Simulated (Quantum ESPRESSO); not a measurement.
```
CsMgF3
1.0
    4.25231     0.00000     0.00000
    0.00000     4.25231     0.00000
    0.00000     0.00000     4.25231
Cs Mg F
1 1 3
Cartesian
  0.00000   0.00000   0.00000
  2.12615   2.12615   2.12615
  0.00000   2.12615   2.12615
  2.12615   0.00000   2.12615
  2.12615   2.12615   0.00000
```
The geometry is a computed Materials Project entry, not a measured one. It is CsMgF3 in Pm-3m; whether this form has been observed was not checked. Stability against distortions was not tested.

With PBE (a modified build of Quantum ESPRESSO; gradients by PAW reconstruction on its ground state; JTH PAW datasets, 22.5 Ha):

```csv
quantity,PBE
Vzz F (a.u.),0.721
```

Cores are frozen. Against all-electron runs on small test molecules, this scheme's |Vzz| missed by −6 to +4 % (−29 % in KF) on F. The structure is static (0 K, no zero-point motion).

Q: What does the LDA, on its own JTH datasets and the same geometry, give?

A: 
| quantity | LDA | LDA − PBE |
|---|---|---|
| Vzz F (a.u.) | 0.739 | +0.017 |

As single numbers, gradients under 0.02 a.u. lie near what cutoff and mesh leave (some 0.003 a.u. in our sweeps).
